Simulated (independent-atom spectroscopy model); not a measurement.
**Ion backscattering of NdFeGe₂**

Material: NdFeGe₂, density 7.426 g/cm³ (from a DFT-relaxed cell). Simulated ion backscattering from a thin film (Rutherford cross sections with L'Ecuyer screening, mean atomic weights, no energy loss or resonances); ideal resolution, and atoms about as light as the ion give no peak.

Conditions: 0.3 MeV ¹H ions, scattering angle 170°.

```csv
energy (keV),assignment,relative intensity,kinematic factor,cross section (b/sr)
279.3,Fe,19.3,0.9309,9.75
283.9,Ge,58.2,0.9464,14.7
291.8,Nd,100.0,0.9727,50.6
```

**Question.** How do the shares of the listed intensity compare with the atomic fractions?

**Answer.** Nd: 56.4 % of the intensity, 25.0 % of the atoms; Ge: 32.8 % of the intensity, 50.0 % of the atoms; Fe: 10.9 % of the intensity, 25.0 % of the atoms. The Rutherford cross section grows roughly as Z².
